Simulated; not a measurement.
ScCuO₂, a database entry at a rescaled volume

```
CELL_PARAMETERS angstrom
3.27739 0.00000 0.00000
-1.63870 2.83831 0.00000
0.00000 0.00000 11.58943
ATOMIC_POSITIONS crystal
Cu 0.33330 0.66670 0.25000
Cu 0.66660 0.33330 0.75000
Sc 0.00000 0.00000 0.00000
Sc 0.00000 0.00000 0.50000
O 0.33330 0.66670 0.08969
O 0.66660 0.33330 0.58969
O 0.33330 0.66670 0.41031
O 0.66670 0.33340 0.91031
```

Method: r2SCAN, with U_eff = 5.21 eV on Cu d, U_eff = 5.5 eV on O p (atomic projectors), collinear spin; PAW, plane waves to 500 eV, 8×8×2 Γ-centred mesh, fermi-dirac occupations (width 0.0897 eV), atoms fixed.

The state carries no moments; the state need not be the lowest.

Question: Describe some of the short contacts.

Answer: Cu–O at 1.86 Å: least valence density 0.78 e/Å³ and ELF 0.21 there. Sc–O at 2.16 Å: least valence density 0.43 e/Å³ and ELF 0.14 there. Both are smooth PAW fields, read partly inside the augmentation spheres.

Question: Is the cell too large or too small?

Answer: The pressure is -9.1 GPa (compression positive), so with the atoms held at these fractions the cell would first shrink. The principal stresses -10.3, -8.5, -8.5 GPa differ, so its shape would change too.

Question: Is there a gap, and of what kind?

Answer: The gap is 3.51 eV, indirect or between spins (the least direct gap found is 3.55 eV).

Question: How is the charge shared?

Answer: Bader charges in e: Sc +2.22, Cu +0.62, O -1.42. In the mean Sc gives up most and O takes most.

Origin: a database entry at a rescaled volume. Caveats: the input typed no starting moments.

The run behind this (8 atoms in its input) took 2.2 min on one thread (processor not recorded). The program was a development build.
